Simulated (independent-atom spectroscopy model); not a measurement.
# X-ray reflectivity of SiC / Cu / GaN / C / InP

Calculated: specular X-ray reflectivity by Parratt recursion with Névot-Croce roughness and Henke factors; no beam divergence or background; θ is the grazing angle of incidence, not 2θ. Photon energy 17479.3 eV; layers from the top.

```
layer  density (g/cm³)  thickness (nm)  roughness of its top (nm)
  SiC             3.13             2.5                       0.64
   Cu             8.32            4.25                       0.83
  GaN             5.93            4.14                       0.16
    C             1.96            1.65                       0.18
  InP             4.81       substrate                       0.55
```

(θ (°), log₁₀ R): (0.090, -0.02), (0.130, -0.04), (0.170, -0.38), (0.210, -0.74), (0.250, -1.38), (0.290, -2.49), (0.330, -2.91), (0.370, -2.75), (0.410, -2.85), (0.450, -2.87), (0.490, -2.95), (0.530, -3.22), (0.570, -3.52), (0.610, -3.52), (0.650, -3.56), (0.690, -3.89), (0.730, -4.88), (0.770, -4.97), (0.810, -4.29), (0.850, -4.22), (0.890, -4.37), (0.930, -4.53), (0.970, -4.55), (1.010, -4.55), (1.050, -4.65), (1.090, -4.89), (1.130, -5.25), (1.170, -5.70), (1.210, -6.23), (1.250, -6.60), (1.290, -6.07), (1.330, -5.65), (1.370, -5.43), (1.410, -5.33), (1.450, -5.32), (1.490, -5.36), (1.530, -5.45), (1.570, -5.60), (1.610, -5.83), (1.650, -6.18), (1.690, -6.73), (1.730, -7.27), (1.770, -6.76), (1.810, -6.37), (1.850, -6.16), (1.890, -6.05), (1.930, -6.01), (1.970, -6.04), (2.010, -6.12), (2.050, -6.26), (2.090, -6.48), (2.130, -6.80), (2.170, -7.30), (2.210, -8.10), (2.250, -7.63), (2.290, -7.13), (2.330, -6.87), (2.370, -6.73), (2.410, -6.67), (2.450, -6.68)

The reflectivity stays below one half from 0.17° on. Away from its ends the grid shows 5 minima deeper than 0.02 in log₁₀ R, and log₁₀ R is -6.7 at 2.45°.
